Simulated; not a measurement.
hypothetical VN (zinc blende)

```xyz
2
Lattice="0.0000 2.1914 2.1914 2.1914 0.0000 2.1914 2.1914 2.1914 0.0000" Properties=species:S:1:pos:R:3 pbc="T T T"
N      3.2871     3.2871     3.2871
V      0.0000     0.0000     0.0000
```

The slice is a {100} plane (indices of the conventional cell) through the point (0.000, 0.000, 0.000) (fractional), spanned by u = [100] and v = [0 1 -1] in vectors of this cell: u (3.10 Å) and v (3.10 Å, at 90° to u). It covers one period; positions are fractions (u, v).

Method: PBEsol (plane waves to 420 eV, PAW, scalar-relativistic). k mesh 18×18×18. Inside the PAW spheres the values are not all-electron values, and peaks at nuclei hang on which shells count as valence. VN is run without spin polarisation. VN was placed on the zincblende prototype; in this space group it isn't among the measured cells at hand, so it is a hypothetical phase, unless it forms under other conditions; the measured ambient cells at hand have space group No. 225. VN was relaxed with its symmetry unable to fall.

Three fields on this plane, each scaled to ten steps between its own extremes (0 low, 9 high; the total valence density on a logarithmic scale, the potential cut 8 eV below its top; x marks points blanked near nuclei; v = 0 in the bottom row):

Map A
```
|xxxxxxxx3235799975323xxxxxxx|
|xxxxxxx522357898753225xxxxxx|
|xxxxxxx421246888642124xxxxxx|
|xxxxxxx211246777642112xxxxxx|
|xxxxxx31112356665321113xxxxx|
|xxxxx3111123344432211113xxxx|
|xx5421101112233322111011245x|
|3322111111111222111111111223|
|2221111111111111111111111122|
|3332222111100000001111222233|
|5554433211000000000112334455|
|7776653211000000000112356677|
|9988764321000000000123467889|
|9998764321000000000123467899|
|9988764321000000000123467889|
|7776653211000000000112356677|
|5554433211000000000112334455|
|3332222111100000001111222233|
|2221111111111111111111111122|
|3322111111111222111111111223|
|xx5421101112233322111011245x|
|xxxxx3111123344432211113xxxx|
|xxxxxx31112356665321113xxxxx|
|xxxxxxx211246777642112xxxxxx|
|xxxxxxx421246888642124xxxxxx|
|xxxxxxx522357898753225xxxxxx|
|xxxxxxxx3235799975323xxxxxxx|
|xxxxxxxx3235799975323xxxxxxx|
```

Map B
```
|xxxxxxxx0003556553000xxxxxxx|
|xxxxxxx000135666531000xxxxxx|
|xxxxxxx000245666542000xxxxxx|
|xxxxxxx000246777642000xxxxxx|
|xxxxxx00013567776531000xxxxx|
|xxxxx0000356788876530000xxxx|
|xx0000002467888887642000000x|
|0000000245778888877542000000|
|0000013456788999887654310000|
|0011245677889999988776532110|
|3334456778899999998877654433|
|4455667888999999999888766554|
|5566778889999999999988877665|
|6666778889999999999988877666|
|5566778889999999999988877665|
|4455667888999999999888766554|
|3334456778899999998877654433|
|0011245677889999988776532110|
|0000013456788999887654310000|
|0000000245778888877542000000|
|xx0000002467888887642000000x|
|xxxxx0000356788876530000xxxx|
|xxxxxx00013567776531000xxxxx|
|xxxxxxx000246777642000xxxxxx|
|xxxxxxx000245666542000xxxxxx|
|xxxxxxx000135666531000xxxxxx|
|xxxxxxxx0003556553000xxxxxxx|
|xxxxxxxx0003456543000xxxxxxx|
```

Map C
```
|xxxxxxxx8766666666678xxxxxxx|
|xxxxxxx976655555556679xxxxxx|
|xxxxxxx976555555555679xxxxxx|
|xxxxxxx865555444555568xxxxxx|
|xxxxxx86554444444445568xxxxx|
|xxxxx8754443333333444578xxxx|
|xx9986544333333333334456899x|
|8877654433222222222334456778|
|7766554332221111122233455667|
|6665544322211111112223445566|
|6655543322110000011223345556|
|6655543321100000001123345556|
|6655443321100000001123344556|
|6655443321100000001123344556|
|6655443321100000001123344556|
|6655543321100000001123345556|
|6655543322110000011223345556|
|6665544322211111112223445566|
|7766554332221111122233455667|
|8877654433222222222334456778|
|xx9986544333333333334456899x|
|xxxxx8754443333333444578xxxx|
|xxxxxx86554444444445568xxxxx|
|xxxxxxx865555444555568xxxxxx|
|xxxxxxx976555555555679xxxxxx|
|xxxxxxx976655555556679xxxxxx|
|xxxxxxxx8766666666678xxxxxxx|
|xxxxxxxx8766666666678xxxxxxx|
```

**Question.** Assign the maps to these fields: electron localisation function (ELF); valence electron density; electrostatic potential energy of an electron, from the cell's mean.

**Answer.** A is the electron localisation function (ELF); B is the electrostatic potential energy of an electron, from the cell's mean; C is the valence electron density.
